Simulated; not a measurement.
hypothetical Rh (diamond)

```
Rh
1.0
    0.00000     5.43306     5.43306
    2.71653     2.71653     5.43306
    2.71653     2.71653     0.00000
Rh
4
Direct
  0.00000   0.75000   0.75000
  0.50000   0.75000   0.75000
  0.00000   0.50000   0.50000
  0.50000   0.50000   0.50000
```

The atoms move by Q₁u₁ + Q₂u₂, where u₁ and u₂ are phonon patterns at X = (0.5, 0.5, 0.0) with harmonic wavenumbers 52i cm⁻¹ and 52i cm⁻¹; the cell is fixed. The undisplaced cell, held in its symmetry, isn't the lowest point of the map. (q is in reciprocal vectors of the primitive cell; the cell shown is doubled to hold the pattern.)

| atom | u₁ | u₂ |
|---|---|---|
| Rh1 | (0.000, 1.000, 0.000) | (-1.000, 0.000, 0.000) |
| Rh2 | (0.000, -1.000, 0.000) | (1.000, 0.000, 0.000) |
| Rh3 | (1.000, 0.000, 0.000) | (0.000, -1.000, 0.000) |
| Rh4 | (-1.000, 0.000, 0.000) | (0.000, 1.000, 0.000) |

Calculation: PBEsol (plane waves to 420 eV, PAW, scalar-relativistic). k mesh 12×12×12 (Γ-centred), Fermi-Dirac smearing 0.05 eV. The energy includes the smearing's −TS. With partly filled bands, energies and forces of such displacements shift with the k mesh and the smearing. Rh is run without spin polarisation. Rh was placed on the diamond prototype; in this space group it isn't among the measured cells at hand, so it is a hypothetical phase, unless it forms under other conditions; the measured ambient cells at hand have space group No. 225. Rh was relaxed with its symmetry unable to fall. The last digit holds for this mesh only.

Changes of ΔE (meV/cell) from the point Q₁ = 0.000 Å, Q₂ = 0.000 Å when one coordinate moves alone (two changes are said to add if the coupling is within 5 % of the smaller one, nearly so within 20 %):

```tsv
point	change
Q₁ = 0.000 Å, Q₂ = -0.594 Å	-245.4
Q₁ = 0.000 Å, Q₂ = -0.396 Å	-190.8
Q₁ = 0.000 Å, Q₂ = -0.198 Å	-72.5
Q₁ = -0.594 Å, Q₂ = 0.000 Å	-245.4
Q₁ = -0.396 Å, Q₂ = 0.000 Å	-190.8
Q₁ = -0.198 Å, Q₂ = 0.000 Å	-72.5
Q₁ = 0.198 Å, Q₂ = 0.000 Å	-72.5
Q₁ = 0.396 Å, Q₂ = 0.000 Å	-190.8
Q₁ = 0.594 Å, Q₂ = 0.000 Å	-245.4
Q₁ = 0.000 Å, Q₂ = 0.198 Å	-72.5
Q₁ = 0.000 Å, Q₂ = 0.396 Å	-190.8
Q₁ = 0.000 Å, Q₂ = 0.594 Å	-245.4
```

Q: Do the two effects add at Q₁ = -0.594 Å, Q₂ = -0.198 Å? Give the computed change.

A: The sum of the single changes is -245.4 + (-72.5) = -317.9; the calculation gives -140.3, so the coupling contributes 177.6 (over 20 % of the smaller single change, not additive).

Q: Do the two effects add at Q₁ = 0.594 Å, Q₂ = -0.594 Å? Give the computed change.

A: The sum of the single changes is -245.4 + (-245.4) = -490.8; the calculation gives 407.7, so the coupling contributes 898.5 (over 20 % of the smaller single change, not additive).

(For displaced atoms, the force is minus the slope of the energy, and its curvature is a force constant, which sets phonon frequencies.)
